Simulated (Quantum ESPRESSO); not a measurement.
Cs2HfF6, space group P-3m1 (No. 164):

```
Cs2HfF6
1.0
    6.36074     0.00000     0.00000
   -3.18037     5.50856     0.00000
    0.00000     0.00000     4.97032
Cs Hf F
2 1 6
Direct
  0.33333   0.66667   0.69548
  0.66667   0.33333   0.30452
  0.00000   0.00000   0.00000
  0.84893   0.15107   0.77847
  0.15107   0.84893   0.22153
  0.84893   0.69786   0.77847
  0.15107   0.30214   0.22153
  0.30214   0.15107   0.77847
  0.69786   0.84893   0.22153
```
Geometry: a computed entry of the Materials Project; it was not checked against measured cells. It is Cs2HfF6 in P-3m1; whether this form has been observed was not checked. Stability against distortions was not tested. Forces on the atoms reach 0.17 eV/Å at this level. The run has no spin polarisation.

| site | Wyckoff letter | site symmetry |
|---|---|---|
| Cs | d | 3m |
| Hf | a | -3m |
| F | i | m |

Cores are frozen. Against all-electron runs on small test molecules, this scheme's |Vzz| missed by −6 to +4 % (−29 % in KF) on F. Cs, Hf had no test against all-electron runs. Spin–orbit coupling is left out, a limit on Cs, Hf.

**Question.** Where does symmetry force the field gradient to vanish or to be axial, and what does the PAW reconstruction of the field gradient on a scalar-relativistic PBE ground state (a modified build of Quantum ESPRESSO, JTH datasets) give?

**Answer.** 
| site | by symmetry | Vzz (a.u.) | η_Q |
|---|---|---|---|
| Cs | axial, η = 0 (an axis of order 3 or more) | -0.078 | 0.00 |
| Hf | axial, η = 0 (an axis of order 3 or more) | 0.916 | 0.00 |
| F | η is free | 0.259 | 0.30 |
